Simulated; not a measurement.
Input:

MgSiN₂:
```xyz
16
Lattice="5.2357 0.0000 0.0000 0.0000 6.4093 0.0000 0.0000 0.0000 4.9508" Properties=species:S:1:pos:R:3 pbc="T T T"
N      0.2582     0.6158     1.7206
N      4.9775     5.7935     4.1960
N      2.3596     3.8204     4.1960
N      2.8760     2.5888     1.7206
N      0.5671     4.1979     2.0257
N      4.6686     2.2113     4.5011
N      2.0507     0.9933     4.5011
N      3.1849     5.4160     2.0257
Si     0.3704     0.8042     4.9477
Si     4.8653     5.6050     2.4723
Si     2.2475     4.0089     2.4723
Si     2.9882     2.4004     4.9477
Mg     0.4391     3.9918     4.8908
Mg     4.7966     2.4175     2.4154
Mg     2.1788     0.7872     2.4154
Mg     3.0569     5.6221     4.8908
```

This is the LDA-relaxed structure. x, y and z are the axes in which the lattice vectors are written.

### Question
All from plane-wave PAW LDA, unless another level is named. Predict the piezoelectric stress constants (proper, relaxed ions, C/m²).

### Answer
e15 = -0.47, e24 = -0.34, e31 = -0.60, e32 = -0.82, e33 = 1.53.

### Question
And the Debye temperature from the elastic constants?

### Answer
880 K.

Space group Pna2_1. The cell was relaxed with LDA under the symmetry of its start. Signs of piezoelectric constants follow the polarity of the cell as given.

Potentials: the later of the program's two PAW sets.
